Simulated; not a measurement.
A starting guess for ReS$_{2}$:

```yaml
crystal:
  lattice:
    - [4.70474, 0.00000, 0.00000]
    - [0.00000, 5.74209, 0.00000]
    - [0.00000, 0.00000, 3.58460]
  atoms:
    - { symbol: Re, position: [0.00000, 0.00000, 0.00000] }
    - { symbol: Re, position: [0.50000, 0.50000, 0.50000] }
    - { symbol: S, position: [0.20040, 0.37870, 0.00000] }
    - { symbol: S, position: [0.70040, 0.12130, 0.50000] }
    - { symbol: S, position: [0.29960, 0.87870, 0.50000] }
    - { symbol: S, position: [0.79960, 0.62130, 0.00000] }
```

### Question
What pressure and largest force component does PBE (plane waves, PAW) find here?

### Answer
1.2 GPa and 0.86 eV/Å.

### Question
Cell and atoms are relaxed under the start's symmetry. What changes?

### Answer
The volume grows by 0.2 % and the energy changes by -119 meV/atom; space group Pnnm. Structure at the end of this first relaxation, on a coarse k-mesh:
```yaml
crystal:
  lattice:
    - [5.14405, 0.00000, 0.00000]
    - [0.00000, 5.85805, 0.00000]
    - [0.00000, 0.00000, 3.22124]
  atoms:
    - { symbol: Re, position: [0.00000, 0.00000, 0.00000] }
    - { symbol: Re, position: [0.50000, 0.50000, 0.50000] }
    - { symbol: S, position: [0.19668, 0.36194, 0.00000] }
    - { symbol: S, position: [0.69668, 0.13806, 0.50000] }
    - { symbol: S, position: [0.30332, 0.86194, 0.50000] }
    - { symbol: S, position: [0.80332, 0.63806, 0.00000] }
```

A made-up cell: these elements were put on the sites of a structure type; neither database checked (COD, Materials Project) lists it. Its standing as an ambient phase is unchecked. The cell was relaxed with PBE under the symmetry of its start; its stability against distortions is not shown here. The run is not spin-polarised. Scalar-relativistic: spin–orbit coupling is off unless named, which matters more the heavier the elements.

Potentials: the later of the program's two PAW sets.
